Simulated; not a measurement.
Input file for the program:

Input:
```yaml
crystal:
  lattice:
    - [6.8634017777, 0.0, 0.0]
    - [-3.4317008888, 5.9438802959, 0.0]
    - [0.0, 0.0, 5.8950349204]
  atoms:
    - { symbol: Ti, position: [0.6502529056, 0.8251264528, 0.0002299018] }
    - { symbol: S, position: [0.0, 0.0, 0.231172706] }
    - { symbol: S, position: [0.3304946885, 0.1652473442, 0.767479451] }
    - { symbol: Ti, position: [0.1748735472, 0.3497470944, 0.0002299018] }
    - { symbol: S, position: [0.4999254684, 0.5000745316, 0.2402971977] }
    - { symbol: S, position: [0.8347526558, 0.6695053115, 0.767479451] }
    - { symbol: Ti, position: [0.1748735472, 0.8251264528, 0.0002299018] }
    - { symbol: S, position: [0.4999254684, 0.9998509369, 0.2402971977] }
    - { symbol: S, position: [0.8347526558, 0.1652473442, 0.767479451] }
    - { symbol: Ti, position: [0.6666666667, 0.3333333333, 0.9948269819] }
    - { symbol: S, position: [0.0001490631, 0.5000745316, 0.2402971977] }
    - { symbol: S, position: [0.3333333333, 0.6666666667, 0.7515969231] }
    - { symbol: H, position: [0.0, 0.0, 0.4604357375] }
kpoints:
  mp_grid: { grid: [7, 7, 7] }
hamiltonian:
  xc: r2scan
  dispersion: d4
  pseudopotentials: { paw: { folder: ./paw }, kind: paw }
scf:
  occupations: { method: gaussian, width: 0.05 }
relax:
  f_tol: 0.002
  max_steps: 60
  cell: { stress_tol: 0.015 }
output: { eigenvalues: true }
```

Output (shortened):

```
Pseudopotential: Ti, paw, valence charge 12
Pseudopotential: S, paw, valence charge 6
Pseudopotential: H, paw, valence charge 1
Functional definition: r2SCAN
Crystal: 13 atoms, lattice volume = 240.489 Å³
Basis set: ecut = 500 eV, 6141 PW (Γ), exchange–correlation on 216×216×180 points (64 copies of the dense FFT grid, shifted against one another)
Bands: 62, of which v1, the nominal top of the filled ones, is band 49 counted from 1 (48 counted from 0)
Symmetry: 6 space group operations
Space group: P3m1 (ITA 156), of the structure as read, at distance tolerance 6.2e-5 Å
k-points: 44 of 343 (time reversal used)
SCF 1 converged in 11 iterations: F = -17298.980064 eV  dr2 = 8.52e-8
relax step   1: F+E_penalty+E_count = -17298.98006423 eV  Δ(F+E_penalty+E_count) = +0.000e0 eV  max|allowed force component| = 1.809e-2 eV/Å  Δτ_max = 0.0000 Å  P = -0.020 GPa  Ω = 240.489 Å³  (11 SCF iters, dr2 threshold 1.00e-7 eV, accepted)
Crystal: 13 atoms, lattice volume = 240.347 Å³
SCF 2 converged in 6 iterations: F = -17298.980208 eV  dr2 = 5.79e-9
relax step   2: F+E_penalty+E_count = -17298.98020833 eV  Δ(F+E_penalty+E_count) = -1.441e-4 eV  max|allowed force component| = 8.123e-3 eV/Å  Δτ_max = 0.0034 Å  P = +0.004 GPa  Ω = 240.347 Å³  energy of the carried Pulay correction = +3.830e-5 eV  (6 SCF …
Crystal: 13 atoms, lattice volume = 240.225 Å³
SCF 3 converged in 6 iterations: F = -17298.980274 eV  dr2 = 4.22e-10
relax step   3: F+E_penalty+E_count = -17298.98027379 eV  Δ(F+E_penalty+E_count) = -6.546e-5 eV  max|allowed force component| = 7.363e-3 eV/Å  Δτ_max = 0.0023 Å  P = +0.002 GPa  Ω = 240.225 Å³  energy of the carried Pulay correction = +7.083e-5 eV  (6 SCF …
Crystal: 13 atoms, lattice volume = 240.316 Å³
SCF 4 converged in 5 iterations: F = -17298.980253 eV  dr2 = 1.37e-9
relax step   4: F+E_penalty+E_count = -17298.98025320 eV  Δ(F+E_penalty+E_count) = +2.059e-5 eV  max|allowed force component| = 2.331e-3 eV/Å  Δτ_max = 0.0010 Å  P =  0.000 GPa  Ω = 240.316 Å³  energy of the carried Pulay correction = +4.642e-5 eV  (5 SCF …
Crystal: 13 atoms, lattice volume = 240.294 Å³
SCF 5 converged in 5 iterations: F = -17298.980260 eV  dr2 = 1.56e-10
relax step   5: F+E_penalty+E_count = -17298.98026016 eV  Δ(F+E_penalty+E_count) = -6.960e-6 eV  max|allowed force component| = 6.897e-4 eV/Å  Δτ_max = 0.0003 Å  P = +0.000 GPa  Ω = 240.294 Å³  energy of the carried Pulay correction = +5.238e-5 eV  (5 SCF …
Crystal: 13 atoms, lattice volume = 240.294 Å³
SCF 6 converged in 6 iterations: F = -17298.980215 eV  dr2 = 5.47e-12
relax step   6: F+E_penalty+E_count = -17298.98021495 eV  Δ(F+E_penalty+E_count) = +4.522e-5 eV  max|allowed force component| = 6.968e-4 eV/Å  Δτ_max = 0.0000 Å  P = +0.000 GPa  Ω = 240.294 Å³  stress off target by 1.85e-3 GPa  SCF on the basis re-selected at …
SCF converged after 6 iterations
Free energy (F): -17298.980215 eV
Harris-Foulkes:  -17298.980215 eV  (|F-HF|=0.00e0)
Internal energy: -17298.972360 eV  (E = F + TS)
E sigma→0 (E₀):  -17298.976288 eV
Entropy (-TS):   -0.007855 eV (-0.604 meV/atom)
Fermi energy:    7.672493 eV
--- Per-component energies (eV) ---
  E_band       = -986.838368
  E_kinetic    = 1976.308532
  E_local      = -6962.786160  (includes V_loc(G=0)·N_el)
  E_nonlocal   = 506.459030
  E_hartree    = 2789.714607
  E_xc         = -1133.841615
  E_vxc        = -1373.567181  (∫ρ·V_xc dr)
  E_paw        = -9133.995473  (= ΣΔE_a)
  E_vpaw       = -788.736302  (= ΣTr[D̂ρ^β])
  E_aug_tail   = -0.000169  (compensation charges beyond the density's cutoff)
  E_vtau       = 76.054701  (kinetic-family band-sum trace: ∫τ·v_τ [+ j·A + Jᵃ·Aᵃ] dr)
  E_ewald      = -5337.605907
  E_disp       = -1.333246  (pairwise vdW)
  E_core_change = -1.891959  (= ΣΔE_core)
  E_smearing   = -0.007855  (= −TS)
  E_closure    =  0.000000  (closes the sum)
  Σ components = -17298.980215   (vs F -17298.980215, Δ=0.00e0)
--- Forces (eV/Å), atoms counted from 1 ---
  atom   1  Ti     0.00035761     0.00020647    -0.00055081
  atom   2  S      0.00000000     0.00000000     0.00058458
  atom   3  S     -0.00009102    -0.00005255     0.00014594
  atom   4  Ti     0.00000000    -0.00041294    -0.00055081
  atom   5  S      0.00003999    -0.00002309     0.00017214
  atom   6  S      0.00000000     0.00010510     0.00014594
  atom   7  Ti    -0.00035761     0.00020647    -0.00055081
  atom   8  S      0.00000000     0.00004617     0.00017214
  atom   9  S      0.00009102    -0.00005255     0.00014594
  atom  10  Ti     0.00000000     0.00000000     0.00069567
  atom  11  S     -0.00003999    -0.00002309     0.00017214
  atom  12  S      0.00000000     0.00000000    -0.00026092
  atom  13  H      0.00000000     0.00000000    -0.00033537
  max |Σ_I F_I| component: 1.42e-5 eV/Å
--- Stress (GPa, compression-positive) ---
        0.000944       0.000000       0.000000
        0.000000       0.000944       0.000000
        0.000000       0.000000      -0.001846
  P = ⅓ Tr σ = 0.0000 GPa (0.000 kbar)
--- Band table (eV; the first three rows and the last of 44) ---
  k-point 0: bands = ["-52.7501", "-52.7355", "-52.7270", "-52.7270", "-28.0214", "-28.0150", "-28.0150", "-27.9208", "-27.9208", "-27.9067", "-27.8905", "-27.8905", "-27.8836", "-27.8546", "-27.8449", "-27.8449", "-7.6483", "-6.4925", "-5.5758", "-5.4286", …
  k-point 1: bands = ["-52.7501", "-52.7355", "-52.7270", "-52.7270", "-28.0214", "-28.0150", "-28.0150", "-27.9208", "-27.9208", "-27.9067", "-27.8905", "-27.8905", "-27.8837", "-27.8546", "-27.8449", "-27.8449", "-7.6170", "-6.5028", "-5.6150", "-5.4523", …
  k-point 2: bands = ["-52.7501", "-52.7355", "-52.7270", "-52.7270", "-28.0214", "-28.0150", "-28.0150", "-27.9208", "-27.9208", "-27.9067", "-27.8905", "-27.8905", "-27.8837", "-27.8546", "-27.8449", "-27.8449", "-7.5392", "-6.5312", "-5.7286", "-5.4873", …
  k-point 43: bands = ["-52.7485", "-52.7352", "-52.7291", "-52.7268", "-27.9943", "-27.9827", "-27.9694", "-27.9594", "-27.9441", "-27.9136", "-27.9086", "-27.9036", "-27.8711", "-27.8624", "-27.8556", "-27.8457", "-7.3238", "-6.1642", "-5.9469", "-5.8157", …
--- Relaxed structure (5 steps of the walk, 5 accepted, 1 SCFs on fresh bases) ---
  F+E_penalty+E_count = -17298.98021495 eV   max|allowed force component| = 6.968e-4 eV/Å   (the final SCF, on the basis selected at the relaxed cell)
  cell:  # Å, volume = 240.2941 Å³
    - [6.865177896442566, -2.8875045836827235e-11, -7.061359300471528e-19]
    - [-3.432588948196276, 5.945418459833114, 4.707572866988635e-19]
    - [-6.065062342244642e-19, 1.1672217920162913e-19, 5.887201357172585]
  atoms:
    - { symbol: Ti, position: [0.6500420529897906, 0.8250210264948951, 8.504132725792589e-5] }
    - { symbol: S, position: [0.0, 0.0, 0.23120252376929612] }
    - { symbol: S, position: [0.3305190951589596, 0.1652595475794798, 0.7674113532470553] }
    - { symbol: Ti, position: [0.17497897350510463, 0.34995794701020927, 8.504132725792589e-5] }
    - { symbol: S, position: [0.500005258143309, 0.4999947418566909, 0.24044508605237502] }
    - { symbol: S, position: [0.8347404524205202, 0.6694809048410406, 0.7674113532470553] }
    - { symbol: Ti, position: [0.17497897350510455, 0.8250210264948952, 8.504132725792593e-5] }
    - { symbol: S, position: [0.5000052581433089, 1.000010516286618, 0.24044508605237502] }
    - { symbol: S, position: [0.8347404524205202, 0.16525954757947983, 0.7674113532470553] }
    - { symbol: Ti, position: [0.6666666666666667, 0.3333333333333333, 0.9949431287653466] }
    - { symbol: S, position: [-1.0516286617939778e-5, 0.49999474185669096, 0.24044508605237502] }
    - { symbol: S, position: [0.3333333333333333, 0.6666666666666667, 0.7511907966641052] }
    - { symbol: H, position: [0.0, 0.0, 0.4608911089211874] }
```

Cost: around 20 core-minutes (rough) on shared cores.

The start of the workflow was typed in or built on a structure type; neither database checked (COD, Materials Project) lists it. Whether it is the stable phase at ambient conditions was not checked. Symmetry was held in the r²SCAN+D4 relaxation; whether a distortion lowers the energy is not shown. No spin polarisation was allowed.

Potentials: the earlier of the program's two PAW sets. The files were generated under PBE; for other functionals the program regenerates the frozen cores, and for LDA and PBEsol the local potential too.

The program is a plane-wave DFT code.
